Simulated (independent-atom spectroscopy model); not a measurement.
Calculated thin-foil intensities (RBEB ionisation, xraylib yields and rates) for an ideal detector. Only a fixed set of main lines is modelled (Kα, Kβ; from Sc Lℓ, Lη, Lα, Lβ1-4,6,15, Lγ1-3; from Gd Mα and Mβ, which are rough), and Siegbahn partners within 80 eV are merged at their weighted mean. Lines under 0.5 % are left out. Conditions: 60 keV beam, spectrum up to 20 keV.

Question: Every element of the compound shows at least one peak. Which elements are present, and in what ratio?

```tsv
energy (keV)	relative intensity
0.556	2.5
0.568	0.72
0.637	18.6
0.648	5.8
0.677	100.0
0.720	1.1
0.743	1.9
0.851	25.7
0.868	7.1
0.940	1.4
3.795	1.7
4.142	0.53
4.285	43.4
4.620	19.1
4.690	7.5
4.935	6.6
5.281	3.0
5.549	1.7
5.895	23.2
6.490	3.1
7.472	20.7
8.265	2.8
```

In this model the signal per atom, relative to the largest, is 0.899 for the peak at 5.895, 0.647 for the peak at 0.677, 1.00 for the peak at 0.851, 0.843 for the peak at 4.285.

Answer: Cs₂MnNiF₆. Assignments: 0.556 Mn Lℓ, 0.568 Mn Lη, 0.637 Mn Lα1,2, 0.648 Mn Lβ1, 0.677 F Kα1,2, 0.720 Mn Lβ3,4, 0.743 Ni Lℓ, 0.851 Ni Lα1,2, 0.868 Ni Lβ1, 0.940 Ni Lβ3,4, 3.795 Cs Lℓ, 4.142 Cs Lη, 4.285 Cs Lα1,2, 4.620 Cs Lβ1, 4.690 Cs Lβ3,4, 4.935 Cs Lβ2,15, 5.281 Cs Lγ1, 5.549 Cs Lγ2,3, 5.895 Mn Kα1,2, 6.490 Mn Kβ1,3, 7.472 Ni Kα1,2, 8.265 Ni Kβ1,3. Intensity over signal per atom gives Mn 23.2/0.899 ≈ 26, F 100.0/0.647 ≈ 150, Ni 25.7/1.00 ≈ 26, Cs 43.4/0.843 ≈ 51, in the ratio 1 : 6 : 1 : 2.
